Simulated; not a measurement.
NaHF₂ in space group R-3m (No. 166; Na on 3a, H on 3b, F on 6c) under volume change, DFT-r²SCAN+D4 with PAW potentials, shape and atoms relaxed at each volume.

```json
[
 {"V (Å³/atom)": "10.500", "E − E(relaxed) (meV/atom)": "12.1", "P (GPa)": "4.09", "gap on the k-mesh (eV)": "8.19"},
 {"V (Å³/atom)": "10.846", "E − E(relaxed) (meV/atom)": "…", "P (GPa)": "…", "gap on the k-mesh (eV)": "…"},
 {"V (Å³/atom)": "11.192", "E − E(relaxed) (meV/atom)": "1.2", "P (GPa)": "1.13", "gap on the k-mesh (eV)": "7.95"},
 {"V (Å³/atom)": "11.539", "E − E(relaxed) (meV/atom)": "0.0", "P (GPa)": "-0.01", "gap on the k-mesh (eV)": "7.84"},
 {"V (Å³/atom)": "11.885", "E − E(relaxed) (meV/atom)": "1.1", "P (GPa)": "-0.99", "gap on the k-mesh (eV)": "7.74"},
 {"V (Å³/atom)": "12.231", "E − E(relaxed) (meV/atom)": "4.2", "P (GPa)": "-1.81", "gap on the k-mesh (eV)": "7.64"},
 {"V (Å³/atom)": "12.577", "E − E(relaxed) (meV/atom)": "…", "P (GPa)": "…", "gap on the k-mesh (eV)": "…"}
]
```

Task: Some entries are withheld; supply them.

Result: 
- 10.846, E − E(relaxed) (meV/atom): 5.0
- 10.846, P (GPa): 2.50
- 10.846, gap on the k-mesh (eV): 8.07
- 12.577, E − E(relaxed) (meV/atom): 8.9
- 12.577, P (GPa): -2.49
- 12.577, gap on the k-mesh (eV): 7.54

Task: What does a third-order Birch–Murnaghan fit give for V₀, B₀ and B′?

Result: V₀ = 11.53 Å³/atom, B₀ = 35.1 GPa, B′ = 4.6.

Task: How does the gap respond to pressure near equilibrium?

Result: dE_g/d ln V ≈ -3.6 eV, so dE_g/dP = −(dE_g/d ln V)/B₀ ≈ 100 meV/GPa (for the gap sampled on this mesh).

The first step of the workflow began from a Materials Project structure, measured or hypothetical; the Crystallography Open Database files this formula in space group No. 166, but the cells were not matched. Whether it is the stable phase at ambient conditions was not checked. The r²SCAN+D4 relaxation kept the symmetry of its start; whether a distortion lowers the energy is not shown.

Potentials: the later of the program's two PAW sets.
